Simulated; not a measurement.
Al$_{2}$O$_{3}$:
```xyz
5
Lattice="5.7859 0.0000 0.0000 -2.8930 5.0108 0.0000 0.0000 0.0000 26.0000" Properties=species:S:1:pos:R:3 pbc="T T F"
Al     2.8930     1.6703    13.0000
Al     0.0000     3.3405    13.0000
O      2.7938     0.0000    13.0000
O     -1.3969     2.4195    13.0000
O      1.4961     2.5913    13.0000
```
The layer is periodic in x and y and isolated along z.

Relaxed with r²SCAN+D4.

**Question.** All from r²SCAN+D4 (plane waves, PAW), unless another level is named. Give the band gap.

**Answer.** 4.29 eV (direct).

**Question.** And the hole effective mass, in the valley at Γ?

**Answer.** 1.3 mₑ.

**Question.** Next, the ionisation potential (Kohn–Sham)?

**Answer.** 6.02 eV.

**Question.** And the HSE06 gap on the r²SCAN+D4 cell?

**Answer.** 5.13 eV.

Space group P-62m. The layer was typed in or built on a layer type; whether it exists free-standing was not checked. It is flat by the symmetry kept. The r²SCAN+D4 relaxation kept the symmetry of its start; whether a distortion lowers the energy is not shown.

Potentials: the later of the program's two PAW sets.
